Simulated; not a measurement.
WC: stiffness from a series of strains

```yaml
crystal:
  lattice:
    - [2.90050, 0.00000, 0.00000]
    - [-1.45025, 2.51191, 0.00000]
    - [0.00000, 0.00000, 2.82900]
  atoms:
    - { symbol: W, position: [0.00000, 0.00000, 0.00000] }
    - { symbol: C, position: [0.66667, 0.33333, 0.50000] }
```

Atoms are numbered in the order listed.

Structure: COD 2102244, as refined from experiment and not relaxed.

Spin–orbit coupling is left out, though it moves levels of the heavy atoms by tenths of an eV or more.

These are results of DFT, PBEsol, all-electron LAPW, scalar-relativistic, not measurements.

Settings: a Γ-centred 13×13×12 k mesh, Fermi–Dirac smearing of 0.05 eV, basis error target 1 meV/atom, no spin polarisation.

The strain is applied along the Cartesian axes of the cell as listed (the other components stay zero). Fractional coordinates are held (clamped ions).

σ is the change of stress from the unstrained cell, whose pressure is -0.77 GPa (positive in compression); in σ tension is positive, so slopes are stress–strain coefficients at that pressure. In a metal the k mesh adds noise.

Only quantities that a quadratic follows smoothly over the whole series are listed; rougher ones are left out.

```tsv
εxx = εyy	σzz (GPa)	σxx (GPa)
-0.0300	-12.77	-33.92
-0.0200	-8.07	-21.49
-0.0100	-3.81	-10.22
0.0000	0.00	0.00
0.0100	3.36	9.27
0.0300	9.06	25.15
```

Task: Fit the series and read off the stiffness at zero strain.

Result: Least-squares fits y = p0 + p1 x + p2 x² to the rows give σzz (GPa): p1 = 363, p2 = -2000; σxx (GPa): p1 = 983, p2 = -4900. So C13 + C23 = 363 GPa and C11 + C12 = 983 GPa, for these axes.

Task: One run, at εxx = εyy = 0.0200, is withheld. Predict its row.

Result: The fits give 6.43, 17.73; the run gave 6.34, 17.64.

Time and hardware: 7 timed runs behind this (inputs of 2 atoms) needed 36 to 67 s of wall time each (median 51 s), on one thread of various Arm Neoverse and Intel Xeon processors. Launch command: `dft run input.yaml --threads 1 --pin off --max-ram 3072MiB --backend cpu --events-out ev --progress --plain --runs-dir out`. The hosts were shared with other jobs. The program was a development build.
